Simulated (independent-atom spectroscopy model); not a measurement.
X-ray reflectivity of Ir / Cu / SiO₂

Model calculation of the specular X-ray reflectivity by Parratt recursion with Névot-Croce roughness and Henke factors; no beam divergence or background; θ is the grazing angle of incidence, not 2θ. Photon energy 8047.8 eV; layers from the top.

| layer | density (g/cm³) | thickness (nm) | roughness of its top (nm) |
| --- | --- | --- | --- |
| Ir | 19.28 | 21.6 | 0.51 |
| Cu | 8.04 | 1.72 | 0.36 |
| SiO₂ | 2.2 | substrate | 0.42 |

(θ (°), log₁₀ R): (0.090, -0.01), (0.130, -0.02), (0.170, -0.03), (0.210, -0.03), (0.250, -0.04), (0.290, -0.05), (0.330, -0.06), (0.370, -0.08), (0.410, -0.09), (0.450, -0.12), (0.490, -0.16), (0.530, -0.24), (0.570, -0.53), (0.610, -0.77), (0.650, -1.02), (0.690, -1.47), (0.730, -1.26), (0.770, -1.46), (0.810, -2.00), (0.850, -1.86), (0.890, -1.75), (0.930, -2.01), (0.970, -2.46), (1.010, -2.34), (1.050, -2.20), (1.090, -2.35), (1.130, -2.71), (1.170, -2.87), (1.210, -2.70), (1.250, -2.66), (1.290, -2.84), (1.330, -3.18), (1.370, -3.29), (1.410, -3.08), (1.450, -3.02), (1.490, -3.20), (1.530, -3.67), (1.570, -3.76), (1.610, -3.38), (1.650, -3.30), (1.690, -3.55), (1.730, -4.30), (1.770, -4.09), (1.810, -3.60), (1.850, -3.56), (1.890, -3.92), (1.930, -5.26), (1.970, -4.24), (2.010, -3.81), (2.050, -3.83), (2.090, -4.30), (2.130, -7.22), (2.170, -4.37), (2.210, -4.03), (2.250, -4.13), (2.290, -4.70), (2.330, -5.72), (2.370, -4.53), (2.410, -4.29), (2.450, -4.45)

The reflectivity stays below one half from 0.57° on. Away from its ends the grid shows 10 minima deeper than 0.02 in log₁₀ R, and log₁₀ R is -4.4 at 2.45°.
